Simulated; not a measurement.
A run. Input:

Input:
```yaml
crystal:
  lattice:
    - [2.8775589782, 0.0, 0.0]
    - [0.0, 2.8775589782, 0.0]
    - [0.0, 0.0, 2.923394804]
  atoms:
    - { symbol: Al, position: [0.0, 0.0, 0.0] }
    - { symbol: Ni, position: [0.5, 0.5, 0.5] }
kpoints:
  mp_grid: { grid: [14, 14, 14] }
basis: { xc_grid: 2 }
hamiltonian:
  xc: pbe
  pseudopotentials: { kind: paw }
scf:
  occupations: { method: gaussian, width: 0.1 }
relax:
  f_tol: 0.01
  max_steps: 60
  cell: { stress_tol: 0.015 }
output: { eigenvalues: true }
```

Output (shortened):

```
Pseudopotential: Al, paw, valence charge 3
Pseudopotential: Ni, paw, valence charge 18
Functional definition: PBE
Crystal: 2 atoms, lattice volume = 24.207 Å³
Basis set: ecut = 420 eV, 461 PW (Γ), exchange–correlation on 40×40×40 points (8 copies of the dense FFT grid, shifted against one another)
Bands: 15, of which v1, the nominal top of the filled ones, is band 11 counted from 1 (10 counted from 0)
Symmetry: 16 space group operations
Space group: P4/mmm (ITA 123), of the structure as read, at distance tolerance 2.9e-5 Å
k-points: 288 of 2744
SCF iter   1: F=—  HF=-6378.530568 eV  |F-HF|=—  |Δ(HF+E_count)|=         —  Δρ=1.67e-3  dr2=3.77e-4  ethr=1.77e-3  ⟨swp⟩=4.8  Hψ=19628  notcnv=0
preconditioner: auto → none
SCF iter   2: F=—  HF=-6378.530621 eV  |F-HF|=—  |Δ(HF+E_count)|=   5.27e-5  Δρ=9.44e-4  dr2=1.47e-4  ethr=1.80e-6  ⟨swp⟩=2.1  Hψ=9356  notcnv=0
SCF iter   3: F=—  HF=-6378.530638 eV  |F-HF|=—  |Δ(HF+E_count)|=   1.69e-5  Δρ=5.48e-5  dr2=5.59e-7  ethr=7.00e-7  ⟨swp⟩=1.1  Hψ=4304  notcnv=0
SCF iter   4: F=—  HF=-6378.530700 eV  |F-HF|=—  |Δ(HF+E_count)|=   6.20e-5  Δρ=1.89e-5  dr2=4.41e-8  ethr=2.66e-9  ⟨swp⟩=2.0  Hψ=6170  notcnv=0
iter 5 did not close the SCF: its close was put off for the readings that it lacked (scf_convergence_deferred on its scf_iter line)
SCF iter   5: F=-6378.530700 eV  HF=-6378.530700 eV  |F-HF|=4.20e-10  |Δ(HF+E_count)|=   6.31e-9  Δρ=3.61e-6  dr2=1.03e-9  ethr=2.10e-10  ⟨swp⟩=2.2  Hψ=6427  notcnv=0
SCF iter   6: F=-6378.530700 eV  HF=-6378.530700 eV  |F-HF|=3.18e-11  |Δ(HF+E_count)|=  4.50e-10  Δρ=8.90e-7  dr2=5.10e-11  ethr=4.92e-12  ⟨swp⟩=2.6  Hψ=14005  notcnv=0
SCF 1 converged in 6 iterations: F = -6378.530700 eV  dr2 = 5.10e-11
relax step   1: F+E_penalty+E_count = -6378.53070006 eV  Δ(F+E_penalty+E_count) = +0.000e0 eV  max|allowed force component| = 0.0 eV/Å  Δτ_max = 0.0000 Å  P = +0.077 GPa  Ω = 24.207 Å³  (6 SCF iters, dr2 threshold 1.00e-7 eV, accepted)
Crystal: 2 atoms, lattice volume = 24.214 Å³
iter 1 solved again at ethr=5.64e-8 eV; its pass at ethr=3.10e-3 eV (dr2=1.19e-5 eV) is discarded
SCF iter   1: F=—  HF=-6378.531065 eV  |F-HF|=—  |Δ(HF+E_count)|=         —  Δρ=4.00e-4  dr2=6.99e-6  ethr=5.64e-8  ⟨swp⟩=3.3  Hψ=27539  notcnv=0
preconditioner: auto → none
SCF iter   2: F=—  HF=-6378.531121 eV  |F-HF|=—  |Δ(HF+E_count)|=   5.58e-5  Δρ=1.92e-4  dr2=1.48e-6  ethr=3.33e-8  ⟨swp⟩=1.0  Hψ=4320  notcnv=0
iter 3 did not close the SCF: its close was put off for the readings that it lacked (scf_convergence_deferred on its scf_iter line)
SCF iter   3: F=-6378.531121 eV  HF=-6378.531121 eV  |F-HF|=1.65e-8  |Δ(HF+E_count)|=   7.16e-8  Δρ=1.22e-5  dr2=1.44e-8  ethr=7.06e-9  ⟨swp⟩=1.0  Hψ=4320  notcnv=0
iter 4 did not close the SCF: its close was put off for the readings that it lacked (scf_convergence_deferred on its scf_iter line)
SCF iter   4: F=-6378.531121 eV  HF=-6378.531121 eV  |F-HF|=1.25e-9  |Δ(HF+E_count)|=   2.46e-9  Δρ=3.07e-6  dr2=1.52e-9  ethr=6.85e-11  ⟨swp⟩=2.0  Hψ=6861  notcnv=0
iter 5 did not close the SCF: its close was put off for the readings that it lacked (scf_convergence_deferred on its scf_iter line)
SCF iter   5: F=-6378.531121 eV  HF=-6378.531121 eV  |F-HF|=3.27e-11  |Δ(HF+E_count)|=  1.05e-10  Δρ=5.50e-7  dr2=4.68e-11  ethr=7.22e-12  ⟨swp⟩=1.0  Hψ=4327  notcnv=0
SCF iter   6: F=-6378.531121 eV  HF=-6378.531121 eV  |F-HF|=1.82e-12  |Δ(HF+E_count)|=    0.00e0  Δρ=3.96e-8  dr2=2.39e-13  ethr=1.00e-12  ⟨swp⟩=1.6  Hψ=9993  notcnv=0
SCF 2 converged in 6 iterations: F = -6378.531121 eV  dr2 = 2.39e-13
relax step   2: F+E_penalty+E_count = -6378.53112084 eV  Δ(F+E_penalty+E_count) = -4.208e-4 eV  max|allowed force component| = 0.0 eV/Å  Δτ_max = 0.0000 Å  P = +0.028 GPa  Ω = 24.214 Å³  energy of the carried Pulay correction = -3.214e-6 eV  (6 SCF iters, dr2 …
Crystal: 2 atoms, lattice volume = 24.219 Å³
iter 1 solved again at ethr=2.44e-7 eV; its pass at ethr=3.10e-3 eV (dr2=5.12e-5 eV) is discarded
SCF iter   1: F=—  HF=-6378.531397 eV  |F-HF|=—  |Δ(HF+E_count)|=         —  Δρ=8.15e-4  dr2=2.64e-5  ethr=2.44e-7  ⟨swp⟩=3.2  Hψ=27644  notcnv=0
preconditioner: auto → none
SCF iter   2: F=—  HF=-6378.531452 eV  |F-HF|=—  |Δ(HF+E_count)|=   5.45e-5  Δρ=3.85e-4  dr2=5.63e-6  ethr=1.26e-7  ⟨swp⟩=1.0  Hψ=4320  notcnv=0
iter 3 did not close the SCF: its close was put off for the readings that it lacked (scf_convergence_deferred on its scf_iter line)
SCF iter   3: F=-6378.531451 eV  HF=-6378.531451 eV  |F-HF|=1.03e-8  |Δ(HF+E_count)|=   3.09e-7  Δρ=1.76e-5  dr2=2.04e-8  ethr=2.68e-8  ⟨swp⟩=1.0  Hψ=4321  notcnv=0
iter 4 did not close the SCF: its close was put off for the readings that it lacked (scf_convergence_deferred on its scf_iter line)
SCF iter   4: F=-6378.531451 eV  HF=-6378.531451 eV  |F-HF|=2.01e-9  |Δ(HF+E_count)|=   2.04e-9  Δρ=4.12e-6  dr2=2.43e-9  ethr=9.72e-11  ⟨swp⟩=2.0  Hψ=7221  notcnv=0
iter 5 did not close the SCF: its close was put off for the readings that it lacked (scf_convergence_deferred on its scf_iter line)
SCF iter   5: F=-6378.531451 eV  HF=-6378.531451 eV  |F-HF|=1.91e-11  |Δ(HF+E_count)|=  1.36e-10  Δρ=6.02e-7  dr2=4.44e-11  ethr=1.16e-11  ⟨swp⟩=2.2  Hψ=6230  notcnv=0
SCF iter   6: F=-6378.531451 eV  HF=-6378.531451 eV  |F-HF|=1.82e-12  |Δ(HF+E_count)|=  2.36e-11  Δρ=7.65e-8  dr2=7.51e-13  ethr=1.00e-12  ⟨swp⟩=1.4  Hψ=10026  notcnv=0
SCF 3 converged in 6 iterations: F = -6378.531451 eV  dr2 = 7.51e-13
relax step   3: F+E_penalty+E_count = -6378.53145146 eV  Δ(F+E_penalty+E_count) = -3.306e-4 eV  max|allowed force component| = 0.0 eV/Å  Δτ_max = 0.0000 Å  P = -0.010 GPa  Ω = 24.219 Å³  energy of the carried Pulay correction = -6.142e-6 eV  (6 SCF iters, dr2 …
Crystal: 2 atoms, lattice volume = 24.218 Å³
iter 1 solved again at ethr=3.00e-9 eV; its pass at ethr=3.10e-3 eV (dr2=6.29e-7 eV) is discarded
SCF iter   1: F=—  HF=-6378.531398 eV  |F-HF|=—  |Δ(HF+E_count)|=         —  Δρ=9.13e-5  dr2=3.43e-7  ethr=3.00e-9  ⟨swp⟩=3.2  Hψ=26860  notcnv=0
preconditioner: auto → none
SCF iter   2: F=—  HF=-6378.531455 eV  |F-HF|=—  |Δ(HF+E_count)|=   5.73e-5  Δρ=4.23e-5  dr2=6.96e-8  ethr=1.63e-9  ⟨swp⟩=2.0  Hψ=5521  notcnv=0
iter 3 did not close the SCF: its close was put off for the readings that it lacked (scf_convergence_deferred on its scf_iter line)
SCF iter   3: F=-6378.531455 eV  HF=-6378.531455 eV  |F-HF|=3.35e-9  |Δ(HF+E_count)|=   3.79e-9  Δρ=5.43e-6  dr2=3.84e-9  ethr=3.31e-10  ⟨swp⟩=1.0  Hψ=4322  notcnv=0
iter 4 did not close the SCF: its close was put off for the readings that it lacked (scf_convergence_deferred on its scf_iter line)
SCF iter   4: F=-6378.531455 eV  HF=-6378.531455 eV  |F-HF|=9.64e-11  |Δ(HF+E_count)|=  3.15e-10  Δρ=7.75e-7  dr2=1.62e-10  ethr=1.83e-11  ⟨swp⟩=1.8  Hψ=5891  notcnv=0
iter 5 did not close the SCF: its close was put off for the readings that it lacked (scf_convergence_deferred on its scf_iter line)
SCF iter   5: F=-6378.531455 eV  HF=-6378.531455 eV  |F-HF|=3.82e-11  |Δ(HF+E_count)|=  1.82e-11  Δρ=4.77e-7  dr2=4.46e-11  ethr=1.00e-12  ⟨swp⟩=1.7  Hψ=5798  notcnv=0
SCF iter   6: F=-6378.531455 eV  HF=-6378.531455 eV  |F-HF|=1.82e-12  |Δ(HF+E_count)|=  3.64e-12  Δρ=2.15e-8  dr2=7.57e-14  ethr=1.00e-12  ⟨swp⟩=1.8  Hψ=10748  notcnv=0
SCF 4 converged in 6 iterations: F = -6378.531455 eV  dr2 = 7.57e-14
relax step   4: F+E_penalty+E_count = -6378.53145505 eV  Δ(F+E_penalty+E_count) = -3.591e-6 eV  max|allowed force component| = 0.0 eV/Å  Δτ_max = 0.0000 Å  P = -0.004 GPa  Ω = 24.218 Å³  energy of the carried Pulay correction = -5.830e-6 eV  (6 SCF iters, dr2 …
Crystal: 2 atoms, lattice volume = 24.218 Å³
iter 1 solved again at ethr=7.45e-9 eV; its pass at ethr=3.10e-3 eV (dr2=1.57e-6 eV) is discarded
SCF iter   1: F=—  HF=-6378.531390 eV  |F-HF|=—  |Δ(HF+E_count)|=         —  Δρ=2.06e-4  dr2=2.23e-7  ethr=7.45e-9  ⟨swp⟩=3.1  Hψ=33108  notcnv=0
preconditioner: auto → none
SCF iter   2: F=—  HF=-6378.531462 eV  |F-HF|=—  |Δ(HF+E_count)|=   7.17e-5  Δρ=1.03e-4  dr2=5.57e-8  ethr=1.06e-9  ⟨swp⟩=2.0  Hψ=5729  notcnv=0
SCF iter   3: F=—  HF=-6378.531466 eV  |F-HF|=—  |Δ(HF+E_count)|=   4.70e-6  Δρ=7.20e-6  dr2=2.89e-9  ethr=2.65e-10  ⟨swp⟩=1.0  Hψ=4321  notcnv=0
SCF iter   4: F=—  HF=-6378.531466 eV  |F-HF|=—  |Δ(HF+E_count)|=   1.76e-8  Δρ=1.22e-6  dr2=4.07e-10  ethr=1.38e-11  ⟨swp⟩=1.2  Hψ=4373  notcnv=0
SCF iter   5: F=—  HF=-6378.531466 eV  |F-HF|=—  |Δ(HF+E_count)|=  6.00e-11  Δρ=5.16e-7  dr2=6.04e-11  ethr=1.94e-12  ⟨swp⟩=1.1  Hψ=4363  notcnv=0
SCF iter   6: F=—  HF=-6378.531466 eV  |F-HF|=—  |Δ(HF+E_count)|=  6.37e-12  Δρ=9.77e-8  dr2=1.99e-12  ethr=1.00e-12  ⟨swp⟩=1.0  Hψ=4325  notcnv=0
SCF iter   7: F=-6378.531466 eV  HF=-6378.531466 eV  |F-HF|=1.82e-12  |Δ(HF+E_count)|=  9.09e-13  Δρ=1.82e-8  dr2=8.29e-14  ethr=1.00e-12  ⟨swp⟩=4.1  Hψ=14518  notcnv=0
SCF 5 converged in 7 iterations: F = -6378.531466 eV  dr2 = 8.29e-14
relax step   5: F+E_penalty+E_count = -6378.53146638 eV  Δ(F+E_penalty+E_count) = -1.133e-5 eV  max|allowed force component| = 0.0 eV/Å  Δτ_max = 0.0000 Å  P = -0.002 GPa  Ω = 24.218 Å³  stress off target by 8.65e-3 GPa  SCF on the basis re-selected at this …
basis re-selected at this cell: Δ(F+E_penalty+E_count) = -1.133e-5 eV, ΔP = +0.002 GPa vs the last step
the relaxation is at rest under the 16 symmetry operations that the run kept from its start: a minimum is not shown …
SCF converged after 7 iterations
Free energy (F): -6378.531466 eV
Harris-Foulkes:  -6378.531466 eV  (|F-HF|=1.82e-12)
Internal energy: -6378.526298 eV  (E = F + TS)
E sigma→0 (E₀):  -6378.528882 eV
Entropy (-TS):   -0.005168 eV (-2.584 meV/atom)
Fermi energy:    13.741026 eV
--- Per-component energies (eV) ---
  E_band       = -340.006223
  E_kinetic    = 310.570460
  E_local      = -4464.465049  (includes V_loc(G=0)·N_el)
  E_nonlocal   = 647.761048
  E_hartree    = 1920.803961
  E_xc         = -126.070288
  E_vxc        = -140.354147  (∫ρ·V_xc dr)
  E_paw        = -2100.399917  (= ΣΔE_a)
  E_vpaw       = -535.126920  (= ΣTr[D̂ρ^β])
  E_aug_tail   = 0.000487  (compensation charges beyond the density's cutoff)
  E_ewald      = -2566.727000
  E_smearing   = -0.005168  (= −TS)
  E_closure    = 0.000000  (closes the sum)
  Σ components = -6378.531466   (vs F -6378.531466, Δ=0.00e0)
  [band-id]    e_kinetic+e_local+e_nonlocal+2·e_hartree+e_vxc+e_vpaw+e_augmentation_tail = -340.006200   (vs E_band -340.006223, Δ=2.25e-5)
--- Forces (eV/Å), atoms counted from 1 ---
  atom   1  Al     0.00000000     0.00000000     0.00000000
  atom   2  Ni     0.00000000     0.00000000     0.00000000
  max |Σ_I F_I| component: 0.0 eV/Å
--- Stress (GPa, compression-positive) ---
        0.000923       0.000000       0.000000
        0.000000       0.000923       0.000000
        0.000000       0.000000      -0.008653
  P = ⅓ Tr σ = -0.0023 GPa (-0.023 kbar)
--- Band table (eV; the first three rows and the last of 288) ---
  k-point 0: bands = ["-89.5124", "-49.9143", "-49.9143", "-49.9143", "2.6981", "10.5947", "10.5948", "12.2636", "12.2636", "12.2640", "19.1902", "19.1961", "19.1961", "21.8131", "21.8144"]
  k-point 1: bands = ["-89.5124", "-49.9154", "-49.9143", "-49.9143", "2.7913", "10.5871", "10.6167", "12.2230", "12.2230", "12.2683", "18.2243", "19.3193", "19.3193", "21.8201", "22.6788"]
  k-point 2: bands = ["-89.5122", "-49.9184", "-49.9140", "-49.9140", "3.0694", "10.5395", "10.6787", "12.1135", "12.1135", "12.2804", "16.6419", "19.6772", "19.6772", "21.8370", "23.9103"]
  k-point 287: bands = ["-89.5085", "-49.9321", "-49.9321", "-49.9321", "9.7261", "9.7262", "9.7262", "12.8150", "12.8154", "15.7409", "15.7412", "15.7412", "17.3416", "18.1709", "18.1709"]
--- Relaxed structure (4 steps of the walk, 4 accepted, 1 SCFs on fresh bases) ---
  F+E_penalty+E_count = -6378.53146638 eV   max|allowed force component| = 0.0 eV/Å   (the final SCF, on the basis selected at the relaxed cell)
  cell:  # Å, volume = 24.2184 Å³
    - [2.893060690546527, 0.0, 0.0]
    - [0.0, 2.893060690546527, 0.0]
    - [0.0, 0.0, 2.8935399095093213]
  atoms:
    - { symbol: Al, position: [0.0, 0.0, 0.0] }
    - { symbol: Ni, position: [0.5000000000000001, 0.5000000000000001, 0.5] }
```

Cost: very roughly 17 core-seconds on shared cores.

The relaxed cell is cubic within a small tolerance: space group Pm-3m (CsCl type). The start was tetragonal, and only its P4/mmm symmetry was held in the PBE relaxation. No spin polarisation was allowed.

Potentials: the later of the program's two PAW sets.

The program is a plane-wave DFT code.
